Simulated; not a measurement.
LiTl:
```
LiTl
1.0
    3.45309     0.00000     0.00000
    0.00000     3.45309     0.00000
    0.00000     0.00000     3.45309
Li Tl
1 1
Direct
  0.00000   0.00000   0.00000
  0.50000   0.50000   0.50000
```

Relaxed with r²SCAN. Special points in fractions of this cell's reciprocal vectors: Γ (0.000, 0.000, 0.000); X (0.000, 0.500, 0.000); M (0.500, 0.500, 0.000); R (0.500, 0.500, 0.500).

Problem. List the band energies nearest the Fermi level at these points for the unnamed program at the r²SCAN level (PAW).

Solution. In eV from the Fermi level; about four levels below and three above (degenerate sets whole), none deeper than 8.9 eV; points with the same levels are listed once.

```tsv
k	below	above
Γ	–	3.83 3.83 3.83
X	-7.42 -3.49	6.95 6.95 8.58
M	-4.95 -2.08 -2.08	3.64 9.71 9.92
R	-2.62	0.68 0.68 0.68
```

Space group Pm-3m (CsCl type). The first step of the workflow began from a Materials Project structure, measured or hypothetical; the Crystallography Open Database files this formula in space group No. 221, but the cells were not matched. Whether it is the stable phase at ambient conditions was not checked. The r²SCAN relaxation kept the symmetry of its start; whether a distortion lowers the energy is not shown. Scalar-relativistic: spin–orbit coupling is off unless named, which matters more the heavier the elements.

Potentials: the later of the program's two PAW sets.
